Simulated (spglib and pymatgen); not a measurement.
```
CELL_PARAMETERS angstrom
     -1.90552     1.90552     3.14504
      1.90552    -1.90552     3.14504
      1.90552     1.90552    -3.14504
ATOMIC_POSITIONS crystal
  Sr 0.00000 0.00000 0.00000
  N  0.59929 0.59929 0.00000
  N  0.40071 0.40071 0.00000
```

Question: Give the reciprocal lattice vectors (with 2π) and the volume of the Brillouin zone.

Answer: rows in 1/Å:
```
0.0000  1.6487  0.9989
1.6487  0.0000  0.9989
1.6487  1.6487  0.0000
```

Zone volume 5.430 Å⁻³.

Question: Reduce the Γ-centred 16×16×16 Monkhorst–Pack mesh by symmetry and time reversal: how many points are left?

Answer: 349 of 4096.

The structure is the DFT-relaxed one (GGA, GGA+U or r2SCAN) of Materials Project entry mp-10564. (spglib and pymatgen; tolerance 0.01 Å.)
